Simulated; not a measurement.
Input:

ZnO:
```cif
data_O4Zn4
_chemical_formula_sum 'Zn4 O4'
_space_group_name_H-M_alt 'Fm-3m'
_space_group_IT_number 225
_space_group_name_Hall '-F 4 2 3'
_cell_length_a 4.21281
_cell_length_b 4.21281
_cell_length_c 4.21281
_cell_angle_alpha 90.000
_cell_angle_beta 90.000
_cell_angle_gamma 90.000
loop_
_atom_site_label
_atom_site_type_symbol
_atom_site_symmetry_multiplicity
_atom_site_Wyckoff_symbol
_atom_site_fract_x
_atom_site_fract_y
_atom_site_fract_z
_atom_site_occupancy
Zn1 Zn 4 b 0.50000 0.50000 0.50000 1
O1 O 4 a 0.00000 0.00000 0.00000 1
```
(The calculation used a cell of 2 atoms; values per cell refer to that cell.)

This is the LDA-relaxed structure.

### Question
All from DFT-LDA with PAW potentials, unless another level is named. Predict the smallest direct gap on the standard path.

### Answer
2.67 eV.

### Question
Next, the band gap?

### Answer
1.11 eV (indirect).

### Question
Predict the weight of the valence-edge state by species (Voronoi cells).

### Answer
O 70 %, Zn 30 %.

### Question
Next, the conduction-band minimum?

### Answer
at Γ.

### Question
What about the valence-band maximum?

### Answer
at L.

### Question
Next, the weight of the conduction-edge state by species (Voronoi cells)?

### Answer
Zn 52 %, O 48 %.

This is a known high-pressure phase of the composition, computed here at zero pressure and temperature. The cell was relaxed with LDA under the symmetry of its start; phonons on a q-mesh show no instability.

Potentials: the later of the program's two PAW sets.
